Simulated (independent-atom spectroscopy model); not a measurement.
Ti₂Al₃Ni: X-ray fluorescence

Material: Ti₂Al₃Ni, density 4.386 g/cm³ (from a DFT-relaxed cell). Calculated with the Sherman equation for a thick sample under monochromatic light: primary fluorescence only, ideal detector. Only a fixed set of main lines is modelled (Kα, Kβ; from Sc Lℓ, Lη, Lα, Lβ1-4,6,15, Lγ1-3; from Gd Mα and Mβ, which are rough), and Siegbahn partners within 80 eV are merged at their weighted mean. Lines under 1 keV or 0.3 % are left out.

Conditions: 8.048 keV photons, incidence 30°, take-off 60° from the surface.

```
energy (keV)  assignment  relative intensity  depth (μm)
       1.487    Al Kα1,2                0.69        0.86
       4.509    Ti Kα1,2               100.0         5.2
       4.932    Ti Kβ1,3                14.6         5.8
```

The depth is the 1/e sampling depth of each line in this geometry.

No peak is listed for Ni: its lines are not excited, lie outside the range or fall under the cut.
